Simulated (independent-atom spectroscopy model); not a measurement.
# X-ray reflectivity of Nb / Nb₂O₅ / ZnO / InSb / Si

Calculated: specular X-ray reflectivity by Parratt recursion with Névot-Croce roughness and Henke factors; no beam divergence or background; θ is the grazing angle of incidence, not 2θ. Photon energy 17479.3 eV; layers from the top.

```
layer  density (g/cm³)  thickness (nm)  roughness of its top (nm)
   Nb              8.1            12.6                       0.47
Nb₂O₅             3.97            15.8                       0.88
  ZnO             5.03            4.88                       0.48
 InSb              5.2            6.05                       0.74
   Si             2.33       substrate                       0.83
```

(θ (°), log₁₀ R): (0.060, -0.01), (0.070, -0.01), (0.080, -0.01), (0.090, -0.01), (0.100, -0.01), (0.110, -0.01), (0.120, -0.01), (0.130, -0.02), (0.140, -0.07), (0.150, -0.06), (0.160, -0.07), (0.170, -0.15), (0.180, -0.37), (0.190, -0.47), (0.200, -0.58), (0.210, -0.89), (0.220, -1.41), (0.230, -1.86), (0.240, -2.20), (0.250, -2.00), (0.260, -1.59), (0.270, -1.48), (0.280, -1.61), (0.290, -1.90), (0.300, -1.96), (0.310, -1.79), (0.320, -1.76), (0.330, -1.95), (0.340, -2.43), (0.350, -3.12), (0.360, -2.84), (0.370, -2.67), (0.380, -2.77), (0.390, -2.84), (0.400, -2.68), (0.410, -2.57), (0.420, -2.61), (0.430, -2.75), (0.440, -2.78), (0.450, -2.69)

The reflectivity stays below one half from 0.18° on. Away from its ends the grid shows 5 minima deeper than 0.02 in log₁₀ R, and log₁₀ R is -2.7 at 0.45°.
